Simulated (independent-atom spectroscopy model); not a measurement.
## Angle-resolved photoemission from 0.53 nm CeO₂ on Si

Model calculation of the angle-resolved photoelectron peak ratio of a uniform film on a substrate, with effective attenuation lengths from TPP-2M inelastic mean free paths (nominal band gaps) corrected for elastic scattering by the single-scattering albedo, Dirac-Hartree-Slater cross sections, magic-angle geometry in the dipole approximation. Angles are from the surface normal. Film CeO₂ (6.97 g/cm³) on Si (2.33 g/cm³), photon energy 1486.7 eV, peaks Ce 3d5/2 (film) and Si 2s (substrate).

Attenuation lengths: 0.962 nm for the film peak in the film, 1.83 nm for the substrate peak in the film and 2.75 nm in the substrate.

The ratio is R = R∞·[1 − exp(−d/(L_f cos θ))]/exp(−d/(L_s cos θ)), with L_f and L_s the first two lengths and R∞ = 5.318 the ratio of the bulk signals, which holds the third.

| emission angle (°) | film/substrate ratio |
| --- | --- |
| 0 | 3.01 |
| 10 | 3.06 |
| 20 | 3.21 |
| 30 | 3.50 |
| 40 | 3.98 |
| 45 | 4.33 |
| 50 | 4.80 |
| 55 | 5.44 |
